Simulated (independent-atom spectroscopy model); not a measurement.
## X-ray reflectivity of Al₂O₃ / MgF₂ / In₂O₃ / BN / SiC

Model calculation of the specular X-ray reflectivity by Parratt recursion with Névot-Croce roughness and Henke factors; no beam divergence or background; θ is the grazing angle of incidence, not 2θ. Photon energy 10000 eV; layers from the top.

```
layer  density (g/cm³)  thickness (nm)  roughness of its top (nm)
Al₂O₃             3.82            16.9                       0.22
 MgF₂             3.01            3.84                       0.11
In₂O₃             7.01            54.1                       0.38
   BN              1.8            55.9                       0.57
  SiC             3.21       substrate                       0.95
```

```
θ (°)  log₁₀ R
 0.06     0.00
 0.07     0.00
 0.08     0.00
 0.09     0.00
  0.1     0.00
 0.11     0.00
 0.12     0.00
 0.13     0.00
 0.14    -0.01
 0.15    -0.01
 0.16    -0.01
 0.17    -0.01
 0.18    -0.01
 0.19    -0.01
  0.2    -0.01
 0.21    -0.02
 0.22    -0.02
 0.23    -0.04
 0.24    -0.09
 0.25    -0.29
 0.26    -0.37
 0.27    -0.21
 0.28    -0.18
 0.29    -0.28
  0.3    -0.51
 0.31    -0.80
 0.32    -1.35
 0.33    -1.37
 0.34    -1.88
 0.35    -2.15
 0.36    -1.93
 0.37    -1.25
 0.38    -1.15
 0.39    -1.58
  0.4    -1.37
 0.41    -1.23
 0.42    -1.29
 0.43    -1.73
 0.44    -2.01
 0.45    -1.65
```

The reflectivity stays below one half from 0.3° on. Away from its ends the grid shows 4 minima deeper than 0.02 in log₁₀ R, and log₁₀ R is -1.7 at 0.45°. Above the critical angle this step would barely resolve the fastest fringes.
